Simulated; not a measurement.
A starting guess for MgTe:

```
CELL_PARAMETERS angstrom
      0.00000     2.86809     2.86809
      2.86809     0.00000     2.86809
      2.86809     2.86809     0.00000
ATOMIC_POSITIONS crystal
  Te 0.00000 0.00000 0.00000
  Mg 0.50000 0.50000 0.50000
```

### Question
What pressure does PBEsol (plane waves, PAW) find here?

### Answer
5.3 GPa.

### Question
Cell and atoms are relaxed under the start's symmetry. What changes?

### Answer
The volume grows by 9.2 % and the energy changes by -33 meV/atom; space group Fm-3m. Structure at the end of this first relaxation, on a coarse k-mesh:
```
CELL_PARAMETERS angstrom
      0.00000     2.95363     2.95363
      2.95363     0.00000     2.95363
      2.95363     2.95363     0.00000
ATOMIC_POSITIONS crystal
  Te 0.00000 0.00000 0.00000
  Mg 0.50000 0.50000 0.50000
```

The cell is a constructed one: a structure type filled with these elements; the Crystallography Open Database copy checked does not list it. COD files the formula under space group No. 186, so this cell is another polymorph or a model. Its standing as an ambient phase is unchecked. The PBEsol relaxation kept the symmetry of its start; its stability against distortions is not shown here. Scalar-relativistic: spin–orbit coupling is off unless named, which matters more the heavier the elements.

Potentials: the later of the program's two PAW sets.
